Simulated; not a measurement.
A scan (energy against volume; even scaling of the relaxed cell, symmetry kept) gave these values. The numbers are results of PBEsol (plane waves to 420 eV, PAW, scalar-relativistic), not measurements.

| Quantity | Result |
|---|---|
| Bulk modulus at fixed cell shape B₀ (third-order Birch-Murnaghan fit) | 192 GPa |
| Pressure derivative B₀′ (fit) | 4.6 |
| Equilibrium volume of the fit | 10.93 Å³/atom |

Problem. Of these crystals, all scanned alike, which one is it?
A. IrF₃ (space group R-3c)
B. MoN (space group P6_3mc)
C. LaNiO₃ (space group R-3c)
D. VO₂ (rutile)

Solution. C, LaNiO₃ (space group R-3c). The others have, for the bulk modulus at fixed cell shape: MoN 370 GPa, VO2 246 GPa, IrF3 63.6 GPa

All were relaxed with their symmetry unable to fall. IrF3 is run without spin polarisation and with no Hubbard U. LaNiO3 is run without spin polarisation and with no Hubbard U. MoN is run without spin polarisation. Relaxed VO2 ends ferromagnetic. Spin-orbit coupling is left out. The relaxation of VO2 began in P2_1/c and ended in this group. This is a high-temperature form of VO2. VO2 is run spin-polarised and with no Hubbard U. The magnetic order is the one the run started from; other orders were not tried. (This holds for the magnetic or f-shell members.) With the shape held, the modulus is that of even scaling; a crystal free to change shape is softer.

(Under strain, the slope of the energy per volume gives the stress and its curvature an elastic modulus.)
